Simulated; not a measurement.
YN:
```
CELL_PARAMETERS angstrom
      0.00000     2.44098     2.44098
      2.44098     0.00000     2.44098
      2.44098     2.44098     0.00000
ATOMIC_POSITIONS crystal
  N  0.00000 0.00000 0.00000
  Y  0.50000 0.50000 0.50000
```

Relaxed with HSE06. Special points in fractions of this cell's reciprocal vectors: Γ (0.000, 0.000, 0.000); X (0.500, 0.000, 0.500); U (0.625, 0.250, 0.625); K (0.375, 0.375, 0.750); L (0.500, 0.500, 0.500); W (0.500, 0.250, 0.750).

List the band energies nearest the valence-band maximum at these points for DFT-HSE06 with PAW potentials.

In eV from the valence-band maximum; about four levels below and three above (degenerate sets whole), none deeper than 8.9 eV; points with the same levels are listed once.

```tsv
k	below	above
Γ	0.00 0.00 0.00	4.32 4.32 4.32
X	-1.77 -0.46 -0.46	1.08 8.23 8.71
U	-2.39 -1.83 -1.45	3.51 7.72 8.56
L	-4.49 -2.48 -2.48	7.18 7.81 7.89 7.89
W	-2.38 -1.73 -1.73	5.22 5.22 8.78
```

Space group Fm-3m (rock salt). The cell was relaxed with HSE06 under the symmetry of its start. The run is not spin-polarised. The hybrid was solved on a coarse mesh, the path and, where they were found, the r²SCAN edge points; its band edges are the extreme levels among these. Spin–orbit coupling is left out wherever it is not named.

Potentials: the later of the program's two PAW sets.
